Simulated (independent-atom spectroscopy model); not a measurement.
**X-ray reflectivity of TiSi₂ / Si**

Calculated: specular X-ray reflectivity by Parratt recursion with Névot-Croce roughness and Henke factors; no beam divergence or background; θ is the grazing angle of incidence, not 2θ. Photon energy 8047.8 eV; layers from the top.

| layer | density (g/cm³) | thickness (nm) | roughness of its top (nm) |
| --- | --- | --- | --- |
| TiSi₂ | 3.85 | 2.3 | 0.34 |
| Si | 2.33 | substrate | 0.43 |

```
θ (°)  log₁₀ R
  0.1    -0.02
 0.15    -0.03
  0.2    -0.05
 0.25    -0.77
  0.3    -1.23
 0.35    -1.53
  0.4    -1.75
 0.45    -1.93
  0.5    -2.09
 0.55    -2.23
  0.6    -2.35
 0.65    -2.47
  0.7    -2.59
 0.75    -2.69
  0.8    -2.80
 0.85    -2.90
  0.9    -3.00
 0.95    -3.10
    1    -3.21
 1.05    -3.31
  1.1    -3.41
 1.15    -3.51
  1.2    -3.62
 1.25    -3.73
  1.3    -3.84
 1.35    -3.95
  1.4    -4.06
 1.45    -4.18
  1.5    -4.30
 1.55    -4.41
  1.6    -4.53
 1.65    -4.65
  1.7    -4.77
 1.75    -4.88
  1.8    -4.99
 1.85    -5.08
  1.9    -5.17
 1.95    -5.24
    2    -5.29
 2.05    -5.33
  2.1    -5.36
 2.15    -5.39
  2.2    -5.41
 2.25    -5.43
  2.3    -5.45
 2.35    -5.47
  2.4    -5.50
 2.45    -5.53
  2.5    -5.56
 2.55    -5.59
  2.6    -5.63
 2.65    -5.67
  2.7    -5.72
 2.75    -5.77
  2.8    -5.82
 2.85    -5.88
  2.9    -5.94
 2.95    -6.00
    3    -6.07
 3.05    -6.14
```

The reflectivity stays below one half from 0.25° on. Away from its ends the grid shows no minima deeper than 0.02 in log₁₀ R, and log₁₀ R is -6.1 at 3.05°.
